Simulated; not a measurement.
**Question.** Each is relaxed and computed with r²SCAN (plane waves, PAW). Which is the only metal?
(A) SiGe3, P-4m2 (Si on 1a, Ge on 2g, Ge on 1c)
(B) ZrSi2, Cmcm (Zr on 4c, Si on 4c, Si on 4c)
(C) SiC, 6H polytype
(D) SiGe, Pmma (Si on 2e, Ge on 2f)

**Answer.** B, ZrSi2, Cmcm (Zr on 4c, Si on 4c, Si on 4c). ZrSi2: metal; SiGe: gap 0.58 eV (indirect); SiC: gap 2.38 eV (indirect); SiGe3: gap 0.56 eV (indirect). Typed or built starts, not in the databases checked: SiGe, Pmma (Si on 2e, Ge on 2f); SiGe3, P-4m2 (Si on 1a, Ge on 2g, Ge on 1c). 6H is one of the common polytypes of SiC at ambient conditions. All cells were relaxed under the symmetry of their starts (and spin orders); stability against distortions was not tested throughout. Rows with no word on spin ran without spin polarisation. Scalar-relativistic: spin–orbit coupling is off unless named, which matters more the heavier the elements.

Potentials: the earlier of the program's two PAW sets. The files were generated under PBE; for other functionals the program regenerates the frozen cores, and for LDA and PBEsol the local potential too.
